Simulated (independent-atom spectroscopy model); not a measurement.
Neutron scattering length density of RbVCl₃

Material: RbVCl₃, density 3.129 g/cm³ (from a cell in the Crystallography Open Database). Computed from tabulated neutron scattering lengths and cross sections; absorption goes as the wavelength, and magnetic scattering is left out.

Wavelength 4 Å.

| Property | Result |
| --- | --- |
| Scattering length density | 2.75 × 10⁻⁶ Å⁻² |
| Critical q | 0.0117 Å⁻¹ |
| Absorption coefficient | 1.83 cm⁻¹ |
| Incoherent coefficient | 0.167 cm⁻¹ |
| N × coherent cross section (no crystal structure) | 0.318 cm⁻¹ |
| 1/e length, absorption and incoherent | 5.01 mm |
| X-ray scattering length density at Cu Kα (rₑNΣf₁, Henke) | 24.4 × 10⁻⁶ Å⁻² |
